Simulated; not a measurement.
The slice is one period of a {100} plane through atoms; its size isn't given.

The numbers are results of PBEsol (plane waves to 420 eV, PAW, scalar-relativistic), not measurements. Inside the PAW spheres the values are not all-electron values, and peaks at nuclei hang on which shells count as valence.

```
|0000001122223333333333333333332222110000|
|0000001122333344444444444444333322110000|
|0011112233444444445555554444444433221111|
|1122223344445555556666665555554444332222|
|2222334444556666667777776666665544443322|
|3333334455666677778888887777666655443333|
|3333444455667788889999998888776655444433|
|3333444455667788999999999988776655444433|
|3333445566778899999999999999887766554433|
|3333445566778899999999999999887766554433|
|3333445566778899999999999999887766554433|
|3333444455667788999999999988776655444433|
|3333444455667788889999998888776655444433|
|3333334455666677778888887777666655443333|
|2222334444556666667777776666665544443322|
|1122223344445555556666665555554444332222|
|0011112233444444445555554444444433221111|
|0000001122333344444444444444333322110000|
|0000001122223333333333333333332222110000|
|0000000011223333333333333333332211000000|
```
Scale: ten equal steps from -1.29 (start of '0') to 0.56 (end of '9'), in the order '0123456789'. Values: log₁₀ of the valence density in e/Å³. The map has 20 points along u (two characters each, u = 0 at the left) and 20 along v (v = 0 in the bottom row). The scale is logarithmic, as a density can span decades between atoms and voids.

```
|xxxxxx    ..::::::::::::::::::..    xxxx|
|xxxx    ..--==++++======++++==--..    xx|
|      ..==**##################**==..    |
|    ..==##%%@@@@@@%%%%%%@@@@@@%%##==..  |
|  ..--**%%@@@@@@@@@@@@@@@@@@@@@@%%**--..|
|..::==##@@@@@@@@@@@@@@@@@@@@@@@@@@##==::|
|::::++##@@@@@@@@@@%%##%%@@@@@@@@@@##++::|
|::::++##@@@@@@@@##xxxxxx##@@@@@@@@##++::|
|::::==##%%@@@@%%xxxxxxxxxx%%@@@@%%##==::|
|::::==##%%@@@@##xxxxxxxxxx##@@@@%%##==::|
|::::==##%%@@@@%%xxxxxxxxxx%%@@@@%%##==::|
|::::++##@@@@@@@@##xxxxxx##@@@@@@@@##++::|
|::::++##@@@@@@@@@@%%##%%@@@@@@@@@@##++::|
|..::==##@@@@@@@@@@@@@@@@@@@@@@@@@@##==::|
|  ..--**%%@@@@@@@@@@@@@@@@@@@@@@%%**--..|
|    ..==##%%@@@@@@%%%%%%@@@@@@%%##==..  |
|      ..==**##################**==..    |
|xxxx    ..--==++++======++++==--..    xx|
|xxxxxx    ..::::::::::::::::::..    xxxx|
|xxxxxx      ..::::::::::::::..      xxxx|
```
Scale: ten equal steps from 0.01 (start of ' ') to 0.84 (end of '@'), in the order ' .:-=+*#%@'. Values: electron localisation function (ELF). The map has 20 points along u (two characters each, u = 0 at the left) and 20 along v (v = 0 in the bottom row). Points within 0.4 Å of a nucleus are blanked (x), as the pseudised field means little there.

### Question
Which relaxed crystal do these maps come from?
(A) KI (rock salt)
(B) AlN (rock salt)
(C) CdO (rock salt)

### Answer
B, AlN (rock salt). Atoms on the slice: Al at (0.00, 0.00); N at (0.50, 0.50)

Rock-salt AlN is a high-pressure phase, relaxed here at zero pressure; the measured ambient cells at hand have space group No. 186 or 216. All were relaxed with their symmetry unable to fall. Spin-orbit coupling is left out. The relaxation of AlN began in Pnma and ended in this group.
